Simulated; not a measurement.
Here is the system:

ZrO2 (polar-ZrO2 type, space group Pca2_1)

```yaml
crystal:
  lattice:
    - [5.32380, 0.00000, 0.00000]
    - [0.00000, 5.09807, 0.00000]
    - [0.00000, 0.00000, 5.12809]
  atoms:
    - { symbol: Zr, position: [0.03061, 0.26578, 0.24988] }
    - { symbol: Zr, position: [0.96939, 0.73422, 0.74988] }
    - { symbol: Zr, position: [0.53061, 0.73422, 0.24988] }
    - { symbol: Zr, position: [0.46939, 0.26578, 0.74988] }
    - { symbol: O, position: [0.36449, 0.06507, 0.10466] }
    - { symbol: O, position: [0.63551, 0.93493, 0.60466] }
    - { symbol: O, position: [0.86449, 0.93493, 0.10466] }
    - { symbol: O, position: [0.13551, 0.06507, 0.60466] }
    - { symbol: O, position: [0.22603, 0.53462, 0.00146] }
    - { symbol: O, position: [0.77397, 0.46538, 0.50146] }
    - { symbol: O, position: [0.72603, 0.46538, 0.00146] }
    - { symbol: O, position: [0.27397, 0.53462, 0.50146] }
```

A phonon eigenvector at Γ is frozen into this cell: atom i moves by Q times the vector below, so Q is the largest atomic displacement, in Å. The cell is held.

| atom | x | y | z |
|---|---|---|---|
| Zr1 | -0.212 | -0.204 | 0.010 |
| Zr2 | -0.212 | -0.204 | -0.010 |
| Zr3 | 0.212 | -0.204 | -0.010 |
| Zr4 | 0.212 | -0.204 | 0.010 |
| O5 | 0.225 | 0.485 | -0.845 |
| O6 | 0.225 | 0.485 | 0.845 |
| O7 | -0.225 | 0.485 | 0.845 |
| O8 | -0.225 | 0.485 | -0.845 |
| O9 | -0.116 | 0.679 | -0.723 |
| O10 | -0.116 | 0.679 | 0.723 |
| O11 | 0.116 | 0.679 | 0.723 |
| O12 | 0.116 | 0.679 | -0.723 |

The numbers are results of PBE (plane waves to 420 eV, PAW, scalar-relativistic), not measurements. k mesh 5×5×5 (Γ-centred), Fermi-Dirac smearing 0.05 eV. E stands for the smeared free energy. ZrO2 is run without spin polarisation. ZrO2 was relaxed with its symmetry unable to fall. ΔE is measured from the undisplaced structure.

The scan covers Q from -0.180 to 0.180 Å in 13 points.

Is the energy the same for equal positive and negative displacements?

Even: the same for both signs.

Which space group does the distorted structure have?

Pc (No. 7), lowered from Pca2_1.

What is the energy change at Q = 0.180 Å?

1419 meV/cell.

What harmonic wavenumber does the curvature at Q = 0 give?

374 cm⁻¹.

(For displaced atoms, the force is minus the slope of the energy, and its curvature is a force constant, which sets phonon frequencies.)
